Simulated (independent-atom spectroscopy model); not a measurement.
X-ray reflectivity of In / SiC

Calculated: specular X-ray reflectivity by Parratt recursion with Névot-Croce roughness and Henke factors; no beam divergence or background; θ is the grazing angle of incidence, not 2θ. Photon energy 8047.8 eV; layers from the top.

```tsv
layer	density (g/cm³)	thickness (nm)	roughness of its top (nm)
In	6.52	3.17	0.47
SiC	3.21	substrate	0.87
```

(θ (°), log₁₀ R): (0.100, -0.03), (0.150, -0.04), (0.200, -0.06), (0.250, -0.12), (0.300, -0.73), (0.350, -1.02), (0.400, -1.23), (0.450, -1.41), (0.500, -1.58), (0.550, -1.73), (0.600, -1.88), (0.650, -2.02), (0.700, -2.17), (0.750, -2.31), (0.800, -2.45), (0.850, -2.60), (0.900, -2.75), (0.950, -2.90), (1.000, -3.05), (1.050, -3.21), (1.100, -3.36), (1.150, -3.51), (1.200, -3.66), (1.250, -3.79), (1.300, -3.92), (1.350, -4.03), (1.400, -4.13), (1.450, -4.21), (1.500, -4.29), (1.550, -4.36), (1.600, -4.42), (1.650, -4.48), (1.700, -4.55), (1.750, -4.61), (1.800, -4.68), (1.850, -4.75), (1.900, -4.83), (1.950, -4.90), (2.000, -4.98), (2.050, -5.06)

The reflectivity stays below one half from 0.3° on. Away from its ends the grid shows no minima deeper than 0.02 in log₁₀ R, and log₁₀ R is -5.1 at 2.05°.
